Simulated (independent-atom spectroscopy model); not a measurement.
# ErBi: microprobe k-ratios

Material: ErBi, density 10.558 g/cm³ (from a cell in the Crystallography Open Database). Simulated microprobe data: single-scattering Monte Carlo (8000 tracks, Dirac elastic cross sections, Joy-Luo stopping), k-ratios against notional pure-element standards, absorption on the way out, no fluorescence or Coster-Kronig feeding. H to Be give no line.

Input settings:

```yaml
task: "epma"
elements: ["Er", "Bi"]
counts: [1, 1]
density: 10.558   # g/cm^3
beam_energy: 25.0   # keV
take_off_angle: 40   # deg
```

Beam 25 keV at normal incidence, take-off angle 40°.

```
 line  mass share (%)  k-ratio  k / mass fraction  escaping fraction  mean depth (nm)
Er Lα            44.5    0.432               0.97               0.87              330
Bi Mα            55.5    0.398               0.72               0.44              390
```

Run: 0.96 s of CPU time on 1 thread of Intel(R) Xeon(R) Processor @ 2.60GHz (shared host), peak memory 0.87 GiB. The time includes the standards where they had not yet been cached.
